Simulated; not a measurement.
A starting guess for TePb:

```xyz
4
Lattice="4.5690 0.0000 0.0000 0.0000 4.5690 0.0000 0.0000 0.0000 8.0452" Properties=species:S:1:pos:R:3 pbc="T T T"
Pb     0.0000     2.2845     0.0000
Pb     2.2845     0.0000     4.0226
Te     0.0000     0.0000     2.0113
Te     0.0000     0.0000     6.0339
```

Problem. What pressure does PBEsol (plane waves, PAW) find here?

Solution. 1.4 GPa.

Problem. Cell and atoms are relaxed under the start's symmetry. What changes?

Solution. The volume grows by 0.3 % and the energy changes by -33 meV/atom; space group P4_2/mmc. Structure at the end of this first relaxation, on a coarse k-mesh:
```xyz
4
Lattice="4.4139 0.0000 0.0000 0.0000 4.4139 0.0000 0.0000 0.0000 8.6437" Properties=species:S:1:pos:R:3 pbc="T T T"
Pb     0.0000     2.2069     0.0000
Pb     2.2069     0.0000     4.3218
Te     0.0000     0.0000     2.1609
Te     0.0000     0.0000     6.4827
```

A made-up cell: these elements were put on the sites of a structure type; neither database checked (COD, Materials Project) lists it. It is not the phase usual at ambient conditions (space group No. 225). The cell was relaxed with PBEsol (later HSE06) under the symmetry of its start; its stability against distortions is not shown here. Spin–orbit coupling is left out wherever it is not named.

Potentials: the later of the program's two PAW sets.
